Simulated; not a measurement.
GaPd3N (anti-perovskite, Pm-3m) at seven volumes, PBEsol (plane waves, PAW), scaled uniformly. One row is withheld.

```tsv
V (Å³/atom)	P (GPa)
12.407	22.31
12.816	?
13.225	6.12
13.634	0.00
14.043	-5.08
14.452	-9.29
14.861	-12.76
```

Question: Fit the shown pressures and predict the withheld one.

Answer: Third-order Birch–Murnaghan: P = (3/2)B₀(x^(7/2) − x^(5/2))[1 + (3/4)(B′ − 4)(x − 1)] with x = (V₀/V)^(2/3). Least squares on the six rows gives V₀ = 13.634 Å³/atom, B₀ = 185.2 GPa, B′ = 5.18. At V = 12.816, x = 1.0421 and P = 13.45 GPa. The run itself gave 13.48 GPa.

The start of the workflow was typed in or built on a structure type; neither database checked (COD, Materials Project) lists it. Whether it is the stable phase at ambient conditions was not checked. The PBEsol relaxation kept the symmetry of its start. At this level the phase is dynamically unstable (imaginary phonons). The run is not spin-polarised. Spin–orbit coupling is left out wherever it is not named.

Potentials: the earlier of the program's two PAW sets. The files were generated under PBE; for other functionals the program regenerates the frozen cores, and for LDA and PBEsol the local potential too.
